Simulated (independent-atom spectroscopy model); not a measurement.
Angle-resolved photoemission from 1.1 nm Hf on SiC

Model calculation of the angle-resolved photoelectron peak ratio of a uniform film on a substrate, with effective attenuation lengths from TPP-2M inelastic mean free paths (nominal band gaps) corrected for elastic scattering by the single-scattering albedo, Dirac-Hartree-Slater cross sections, magic-angle geometry in the dipole approximation. Angles are from the surface normal. Film Hf (12.32 g/cm³) on SiC (3.21 g/cm³), photon energy 1486.7 eV, peaks Hf 4d5/2 (film) and C 1s (substrate).

Attenuation lengths: 1.89 nm for the film peak in the film, 1.80 nm for the substrate peak in the film and 2.32 nm in the substrate.

The ratio is R = R∞·[1 − exp(−d/(L_f cos θ))]/exp(−d/(L_s cos θ)), with L_f and L_s the first two lengths and R∞ = 6.265 the ratio of the bulk signals, which holds the third.

```csv
emission angle (°),film/substrate ratio
0,5.09
10,5.20
20,5.54
30,6.21
40,7.40
45,8.34
50,9.65
55,11.6
```
